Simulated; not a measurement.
AlP in space group P6_222 (No. 180; Al on 3d, P on 3c) under volume change, the unnamed program at the PBEsol level (PAW), shape and atoms relaxed at each volume.

```
V (Å³/atom)  E − E(relaxed) (meV/atom)  P (GPa)  gap on the k-mesh (eV)
-----------  -------------------------  -------  ----------------------
16.554                               ?        ?                       ?
17.100                            21.8     6.75                    0.73
17.646                               ?        ?                       ?
18.191                             0.0     0.00                    0.84
18.737                             4.6    -2.66                    0.87
19.283                            17.7    -4.95                    0.90
19.828                            38.0    -6.90                    0.92
```

### Question
What belongs in the gaps?

### Answer

- 17.646, E − E(relaxed) (meV/atom): 5.2
- 17.646, P (GPa): 3.12
- 17.646, gap on the k-mesh (eV): 0.80
- 16.554, E − E(relaxed) (meV/atom): 51.8
- 16.554, P (GPa): 10.97
- 16.554, gap on the k-mesh (eV): 0.64

### Question
What does a third-order Birch–Murnaghan fit give for V₀, B₀ and B′?

### Answer
V₀ = 18.19 Å³/atom, B₀ = 95.7 GPa, B′ = 4.1.

### Question
How does the gap respond to pressure, averaged over volumes within 6% of equilibrium?

### Answer
dE_g/d ln V ≈ 1.4 eV, so dE_g/dP = −(dE_g/d ln V)/B₀ ≈ -15 meV/GPa (for the gap sampled on this mesh). This is an average slope: the gap changes faster under compression than under expansion.

The start of the workflow was typed in or built on a structure type; neither database checked (COD, Materials Project) lists it. It is not the phase usual at ambient conditions (space group No. 216). Symmetry was held in the PBEsol relaxation; whether a distortion lowers the energy is not shown.

Potentials: the earlier of the program's two PAW sets. The files were generated under PBE; for other functionals the program regenerates the frozen cores, and for LDA and PBEsol the local potential too.
